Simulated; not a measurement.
Unnamed-code input:

Unnamed-code input:
```yaml
crystal:
  lattice:
    - [0.0, 3.7310390377, 3.7310390377]
    - [3.7310390377, 0.0, 3.7310390377]
    - [3.7310390377, 3.7310390377, 0.0]
  atoms:
    - { symbol: K, position: [0.75, 0.75, 0.75] }
    - { symbol: K, position: [0.25, 0.25, 0.25] }
    - { symbol: S, position: [0.0, 0.0, 0.0] }
kpoints:
  mp_grid: { grid: [7, 7, 7] }
  band_path:
    path:
      - [[0.0, 0.0, 0.0], [0.5, 0.0, 0.5], [0.625, 0.25, 0.625]]  # Γ-X-U
      - [[0.375, 0.375, 0.75], [0.0, 0.0, 0.0], [0.5, 0.5, 0.5], [0.5, 0.25, 0.75], [0.5, 0.0, 0.5]]  # K-Γ-L-W-X
      - [VBM, CBM]
    npoints: 18
basis: { xc_grid: 2 }
hamiltonian:
  xc: pbe
  pseudopotentials: { kind: paw }
scf:
  n_extra_bands: 8
  convergence: { dr2_threshold: 0.0000000001 }
  occupations: { method: fixed }
checkpoint: { write: static.run }
output:
  forces: true
  stress: true
  eigenvalues: true
  cutoff_correction: 700 eV
  dos:
    e_range: [-15.0, 12.0]
    de: 0.05
    nscf_kmesh: { grid: [10, 10, 10] }
    projected: { site_lists: { cell: [K, S] } }
```

Output (shortened):

```
Pseudopotentials: kind: paw
Pseudopotential: K, paw, valence charge 9
Pseudopotential: S, paw, valence charge 6
Functional definition: PBE
Crystal: 3 atoms, lattice volume = 103.877 Å³
Basis set: ecut = 420 eV, 2085 PW (Γ), exchange–correlation on 72×72×72 points (8 copies of the dense FFT grid, shifted against one another)
Bands: 20, of which v1, the nominal top of the filled ones, is band 12 counted from 1 (11 counted from 0)
Symmetry: 48 space group operations
Space group: Fm-3m (ITA 225), of the structure as read, at distance tolerance 4.7e-5 Å
k-points: 20 of 343
Initial wavefunctions: pseudopotential atomic-orbital guess
Eigensolver: davidson
Functional: x = pbe(κ = 0.804, μ = 0.2195149727645171), c = pbe(β = 0.06672455060314922)
SCF iter   1: F=—  HF=-3980.859832 eV  |F-HF|=—  |Δ(HF+E_count)|=         —  Δρ=5.00e-4  dr2=5.94e-4  ethr=1.77e-3  ⟨swp⟩=4.7  Hψ=1703  notcnv=0  defer=115
all-band conjugate gradients solve this SCF's bands
preconditioner: auto → none
SCF iter   2: F=—  HF=-3980.859533 eV  |F-HF|=—  |Δ(HF+E_count)|=   2.98e-4  Δρ=3.96e-4  dr2=2.73e-4  ethr=2.48e-6  ⟨swp⟩=2.3  Hψ=825  notcnv=0  defer=117
SCF iter   3: F=—  HF=-3980.859478 eV  |F-HF|=—  |Δ(HF+E_count)|=   5.56e-5  Δρ=1.24e-4  dr2=1.39e-5  ethr=1.14e-6  ⟨swp⟩=2.0  Hψ=409  notcnv=0  defer=110
SCF iter   4: F=—  HF=-3980.859473 eV  |F-HF|=—  |Δ(HF+E_count)|=   5.06e-6  Δρ=5.72e-5  dr2=5.54e-6  ethr=5.81e-8  ⟨swp⟩=2.8  Hψ=543  notcnv=0  defer=110
SCF iter   5: F=—  HF=-3980.859469 eV  |F-HF|=—  |Δ(HF+E_count)|=   3.25e-6  Δρ=1.73e-5  dr2=4.46e-7  ethr=2.31e-8  ⟨swp⟩=2.0  Hψ=394  notcnv=0  defer=67
SCF iter   6: F=—  HF=-3980.859471 eV  |F-HF|=—  |Δ(HF+E_count)|=   1.30e-6  Δρ=9.43e-7  dr2=1.34e-9  ethr=1.86e-9  ⟨swp⟩=2.0  Hψ=410  notcnv=0  defer=66
SCF iter   7: F=-3980.859471 eV  HF=-3980.859471 eV  |F-HF|=2.86e-11  |Δ(HF+E_count)|=  7.19e-10  Δρ=2.20e-7  dr2=6.42e-11  ethr=1.00e-12  ⟨swp⟩=10.8  Hψ=2578  notcnv=0
SCF 1 converged in 7 iterations: F = -3980.859471 eV  dr2 = 6.42e-11
NSCF: frozen V_eff on 16 k-points
NSCF: frozen V_eff on 16 k-points
NSCF: frozen V_eff on 16 k-points
NSCF: frozen V_eff on 8 k-points
NSCF: frozen V_eff on 5 k-points
NSCF: frozen V_eff on 5 k-points
NSCF: frozen V_eff on 2 k-points
NSCF: frozen V_eff on 2 k-points
NSCF: frozen V_eff on 129 k-points
NSCF: frozen V_eff on 47 k-points
SCF converged after 7 iterations
Free energy (F): -3980.859471 eV
Harris-Foulkes:  -3980.859471 eV  (|F-HF|=2.86e-11)
Internal energy: -3980.859471 eV  (E = F + TS)
E sigma→0 (E₀):  -3980.859471 eV
Estimated correction to a cutoff of 700 eV: -0.000395 eV
Fermi energy:    2.467674 eV
--- Per-component energies (eV) ---
  E_band       = -231.007164
  E_kinetic    = 615.476333
  E_local      = -1389.513665  (includes V_loc(G=0)·N_el)
  E_nonlocal   = 53.676375
  E_hartree    = 485.278724
  E_xc         = -368.442567
  E_vxc        = -418.493278  (∫ρ·V_xc dr)
  E_paw        = -2163.974041  (= ΣΔE_a)
  E_vpaw       = -62.710429  (= ΣTr[D̂ρ^β])
  E_aug_tail   = -0.000005  (compensation charges beyond the density's cutoff)
  E_ewald      = -1213.360625
  E_smearing   =  0.000000  (= −TS)
  E_closure    =  0.000000  (closes the sum)
  Σ components = -3980.859471   (vs F -3980.859471, Δ=0.00e0)
  [band-id]    e_kinetic+e_local+e_nonlocal+2·e_hartree+e_vxc+e_vpaw+e_augmentation_tail = -231.007221   (vs E_band -231.007164, Δ=-5.70e-5)
--- Forces (eV/Å), atoms counted from 1 ---
  atom   1  K      0.00000000     0.00000000     0.00000000
  atom   2  K      0.00000000     0.00000000     0.00000000
  atom   3  S      0.00000000     0.00000000     0.00000000
  max |Σ_I F_I| component: 2.31e-17 eV/Å
--- Stress (GPa, compression-positive) ---
        0.005817       0.000000       0.000000
        0.000000       0.005817       0.000000
        0.000000       0.000000       0.005817
  P = ⅓ Tr σ = 0.0058 GPa (0.058 kbar)
  The stress holds the Pulay correction. Without it, at fixed plane waves, as pw.x and ABINIT print it: P = 0.0045 GPa
  The stress includes an estimate of the error left by incomplete SCF convergence (largest component 0.0000 GPa).
--- Band table (eV; the first three rows and the last of 20) ---
  k-point 0: bands = ["-26.7896", "-26.7146", "-10.3767", "-10.3767", "-10.3767", "-10.1540", "-10.1540", "-10.1540", "-7.1229", "2.2953", "2.2953", "2.2953", "4.7944", "7.9290", "7.9290", "9.8537", "9.8537", "9.8537", "10.7394", "10.7394"]
  k-point 1: bands = ["-26.7858", "-26.7182", "-10.3721", "-10.3671", "-10.3671", "-10.1830", "-10.1664", "-10.1664", "-7.0870", "2.1570", "2.3175", "2.3175", "5.2029", "7.9532", "7.9532", "9.4244", "9.9728", "9.9728", "10.3818", "10.6120"]
  k-point 2: bands = ["-26.7750", "-26.7283", "-10.3635", "-10.3393", "-10.3393", "-10.2437", "-10.2003", "-10.2003", "-7.0099", "1.9635", "2.3675", "2.3675", "6.0531", "8.0611", "8.0611", "8.6386", "9.8435", "10.0805", "10.0805", "10.4011"]
  k-point 19: bands = ["-26.7525", "-26.7494", "-10.5298", "-10.4447", "-10.3178", "-10.2428", "-10.1242", "-10.1037", "-6.9026", "2.0431", "2.1637", "2.4541", "6.2305", "8.0130", "8.3674", "9.0182", "9.5157", "9.7674", "10.2483", "10.8203"]
  band table: 20 of 20 bands, residual norms ≤ 1.0e-3 eV
```

Cost: around 20 core-seconds (rough) on shared cores.

The cell was relaxed with PBE under the symmetry of its start.

Potentials: the later of the program's two PAW sets.

The unnamed code is a plane-wave DFT program.
